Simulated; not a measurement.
ScOF in space group P4/nmm (No. 129; Sc on 2c, O on 2b, F on 2a) under volume change, LDA in a plane-wave PAW code, shape and atoms relaxed at each volume.

| V (Å³/atom) | E − E(relaxed) (meV/atom) | P (GPa) | gap on the k-mesh (eV) |
|---|---|---|---|
| 9.536 | 54.7 | 20.22 | 4.54 |
| 9.850 | 22.9 | 12.36 | 4.50 |
| 10.164 | 5.4 | 5.67 | 4.46 |
| 10.479 | 0.0 | -0.02 | 4.41 |
| 10.793 | … | … | … |
| 11.107 | 18.7 | -9.01 | 4.33 |
| 11.422 | … | … | … |

**Question.** Some entries are withheld; supply them.

**Answer.** 
- 11.422, E − E(relaxed) (meV/atom): 39.8
- 11.422, P (GPa): -12.53
- 11.422, gap on the k-mesh (eV): 4.28
- 10.793, E − E(relaxed) (meV/atom): 4.9
- 10.793, P (GPa): -4.87
- 10.793, gap on the k-mesh (eV): 4.37

**Question.** What does a third-order Birch–Murnaghan fit give for V₀, B₀ and B′?

**Answer.** V₀ = 10.48 Å³/atom, B₀ = 175 GPa, B′ = 4.3.

**Question.** How does the gap respond to pressure near equilibrium?

**Answer.** dE_g/d ln V ≈ -1.4 eV, so dE_g/dP = −(dE_g/d ln V)/B₀ ≈ 8.1 meV/GPa (for the gap sampled on this mesh).

The first step of the workflow began from a Materials Project structure, measured or hypothetical; the Crystallography Open Database copy checked does not list it. Whether it is the stable phase at ambient conditions was not checked. The cell was relaxed with LDA under the symmetry of its start. At this level the phase is dynamically unstable (imaginary phonons). The run is not spin-polarised.

Potentials: the later of the program's two PAW sets.
